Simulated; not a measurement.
As:
```xyz
4
Lattice="3.6778 0.0000 0.0000 0.0000 4.7751 0.0000 0.0000 0.0000 31.0000" Properties=species:S:1:pos:R:3 pbc="T T F"
As     0.0000     4.4307    16.6967
As     1.8389     2.0432    14.3033
As     1.8389     2.7319    16.6967
As     0.0000     0.3444    14.3033
```
The layer is periodic in x and y and isolated along z.

Relaxed with PBE.

Q: All from the unnamed program at the PBE level (PAW), unless another level is named. Give the band gap.

A: 0.84 eV (indirect).

Q: And the hole effective mass with spin–orbit coupling, in the valley on the Y–Γ line, 27 % of the way from Y?

A: 0.35 along x, 0.100 along y (mₑ).

Q: Predict the gap with spin–orbit coupling.

A: 0.82 eV.

Q: Predict the electron effective mass, in the valley at Γ.

A: 1.2 along x, 0.22 along y (mₑ).

Space group Pmna (puckered, black-phosphorus type; centrosymmetric, so not polar). The layer was typed in or built on a layer type; whether it exists free-standing was not checked. The PBE relaxation kept the symmetry of its start; whether a distortion lowers the energy is not shown. Scalar-relativistic: spin–orbit coupling is off unless named, which matters more the heavier the elements.

Potentials: the later of the program's two PAW sets.
